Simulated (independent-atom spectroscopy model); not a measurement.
Angle-resolved photoemission from 0.57 nm HfO₂ on Al₂O₃

Simulated: angle-resolved photoelectron peak ratio of a uniform film on a substrate, with effective attenuation lengths from TPP-2M inelastic mean free paths (nominal band gaps) corrected for elastic scattering by the single-scattering albedo, Dirac-Hartree-Slater cross sections, magic-angle geometry in the dipole approximation. Angles are from the surface normal. Film HfO₂ (9.18 g/cm³) on Al₂O₃ (3.95 g/cm³), photon energy 1486.7 eV, peaks Hf 4d5/2 (film) and Al 2s (substrate).

Attenuation lengths: 1.70 nm for the film peak in the film, 1.80 nm for the substrate peak in the film and 2.81 nm in the substrate.

The ratio is R = R∞·[1 − exp(−d/(L_f cos θ))]/exp(−d/(L_s cos θ)), with L_f and L_s the first two lengths and R∞ = 3.980 the ratio of the bulk signals, which holds the third.

```csv
emission angle (°),film/substrate ratio
0,1.56
10,1.59
20,1.68
30,1.85
40,2.14
45,2.36
50,2.65
55,3.07
```
